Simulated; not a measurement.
Input and command of a plane-wave DFT calculation:

```yaml
crystal:
  lattice:
    - [-1.9166799816, 1.9166799816, 4.4497394905]
    - [1.9166799816, -1.9166799816, 4.4497394905]
    - [1.9166799816, 1.9166799816, -4.4497394905]
  atoms:
    - { symbol: Hf, position: [0.0, 0.0, 0.0] }
    - { symbol: Ga, position: [0.5, 0.5, 0.0] }
    - { symbol: Ga, position: [0.75, 0.25, 0.5] }
    - { symbol: Ga, position: [0.25, 0.75, 0.5] }
basis:
  ecutwfc: 500
kpoints:
  mp_grid: { grid: [16, 16, 16] }
hamiltonian:
  xc: r2scan
scf:
  occupations: { method: gaussian, width: 0.1 }
output:
  forces: true
  stress: true
  eigenvalues: true
  write_density: true
  write_potential: true
  elf: true
  volumetric_format: npy
relax:
  adjacent_minimum: "off"
  f_tol: 0.01
  max_steps: 60
  cell: { stress_tol: 0.1 }
```

```bash
dft run input.yaml --threads 1 --pin off --max-ram 2560MiB --backend cpu --events-out ev --progress --plain --runs-dir out
```

Processor: Intel(R) Xeon(R) 6975P-C (Granite Rapids), 1 thread, on a host shared with other jobs.

Task: Estimate time, memory and problem size.

Result: About 5.5 min on 1 thread of Intel(R) Xeon(R) 6975P-C (Granite Rapids) (shared host), peak memory 1.3 GiB. It solves 39 bands at 349 k points (the mesh reduced by symmetry) with about 1669 plane waves (on the last cell), in 36 SCF iterations over 5 ionic steps.
